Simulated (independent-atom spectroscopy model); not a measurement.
Model calculation of the specular X-ray reflectivity by Parratt recursion with Névot-Croce roughness and Henke factors; no beam divergence or background; θ is the grazing angle of incidence, not 2θ. Photon energy 10000 eV (λ = 1.2398 Å).

Q: A film of AlAs lies on SrTiO₃ (density 5.12 g/cm³, roughness 0.22 nm). What thickness, density and surface roughness give this curve?

(θ (°), log₁₀ R): (0.100, -0.01), (0.150, -0.02), (0.200, -0.03), (0.250, -0.20), (0.300, -1.70), (0.350, -2.96), (0.400, -3.10), (0.450, -2.74), (0.500, -2.63), (0.550, -2.63), (0.600, -2.71), (0.650, -2.83), (0.700, -3.00), (0.750, -3.23), (0.800, -3.51), (0.850, -3.89), (0.900, -4.40), (0.950, -4.90), (1.000, -4.69), (1.050, -4.38), (1.100, -4.20), (1.150, -4.13), (1.200, -4.12), (1.250, -4.17), (1.300, -4.28), (1.350, -4.44), (1.400, -4.67), (1.450, -5.00), (1.500, -5.50), (1.550, -6.27), (1.600, -6.03), (1.650, -5.52), (1.700, -5.26), (1.750, -5.13), (1.800, -5.09), (1.850, -5.11), (1.900, -5.18), (1.950, -5.31), (2.000, -5.51), (2.050, -5.80), (2.100, -6.26), (2.150, -7.18), (2.200, -7.52), (2.250, -6.54), (2.300, -6.18), (2.350, -6.01), (2.400, -5.93), (2.450, -5.92), (2.500, -5.97), (2.550, -6.08)

A: The curve was made with thickness 5.74 nm, density 3.45 g/cm³ and roughness 0.36 nm. In a fit the fringe spacing fixes the thickness, the fringe contrast the density (the film is lighter than the substrate, whose critical angle can dominate), and the decay at high angle the roughness. Three successive clear minima on this grid, from 0.95° to 2.2°, give λ/(2Δsin θ) ≈ 5.7 nm without a refraction correction.
